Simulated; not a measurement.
**Computed properties of SmZnSi**

SmZnSi:
```
SmZnSi
1.0
    4.16496     0.00000     0.00000
   -2.08248     3.60696     0.00000
    0.00000     0.00000     4.34453
Sm Zn Si
1 1 1
Cartesian
  0.00000   0.00000   0.00000
  0.00000   2.40464   2.17227
  2.08248   1.20232   2.17227
```
The run started spin-polarised and ended ferromagnetic.

Space group P-6m2 (No. 187); conventional cell a = 4.165 Å, b = 4.165 Å, c = 4.345 Å, α = 90.00°, β = 90.00°, γ = 120.00°.

Method: r²SCAN (plane waves, PAW). Geometry: relaxed at this level of theory. Other levels are named where they apply.

**Cell and energy**

```
Property              Value
---------------  ----------
Volume per atom    21.76 Å³
Density          6.20 g/cm³
```

**Electronic structure**

```
Property                                                                    Value
------------------------------------  -------------------------------------------
Electronic character                                            metallic (no gap)
Density of states at the Fermi level  1.3 states/eV per atom (mean over ±0.08 eV)
```

**Magnetism**

```
Property                                                 Result
----------------------------------------  ---------------------
Magnetic order                                    ferromagnetic
Net moment                                     2.01 μB per atom
```

The first step of the workflow began from a Materials Project structure, measured or hypothetical; the Crystallography Open Database copy checked does not list it. With Zn and Si taken as one species the cell has the higher symmetry P6/mmm, so it may be an ordered model of a mixed-site phase. Its standing as an ambient phase is unchecked. The cell was relaxed with r²SCAN under the symmetry of its start; whether a distortion lowers the energy is not shown. Spin order of the final state: ferromagnetic, the only order run, not a proven ground state. The cell computed holds one magnetic atom, so no antiferromagnetic order was within reach. The 4f shell is in the valence, and the state reached may lie above the lowest one. Other orbital occupations within this spin state were not tried. No Hubbard U is applied. Point labels and valley counts follow the cell and symmetry of the run, lower than the named group. Spin–orbit coupling is left out wherever it is not named.

Potentials: the later of the program's two PAW sets.
